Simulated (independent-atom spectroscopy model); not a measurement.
# Electron backscattering and penetration of Y₆Ga₁₇Pt₅

Material: Y₆Ga₁₇Pt₅, density 8.654 g/cm³ (from a DFT-relaxed cell). Monte Carlo simulation with 6000 electron tracks, free-atom Dirac elastic cross sections and the Joy-Luo stopping power; no straggling, secondaries or channelling.

Input settings:

```yaml
task: "sem"
elements: ["Y", "Ga", "Pt"]
counts: [6, 17, 5]
density: 8.654   # g/cm^3
beam_energy: [7, 15, 25]   # keV
tilt: 60   # deg
```

Beam tilt 60° from the normal.

```tsv
beam (keV)	backscatter coefficient	mean exit energy / beam energy	depth holding 99 % of tracks (nm)	median deposition depth (nm)	radius holding 90 % of exits (nm)
7	0.55	0.79	200	47	110
15	0.56	0.80	620	160	360
25	0.57	0.81	1400	380	820
```

Run: 1.1 s of CPU time on 1 thread of Intel(R) Xeon(R) Processor @ 2.60GHz (shared host), peak memory 0.87 GiB.
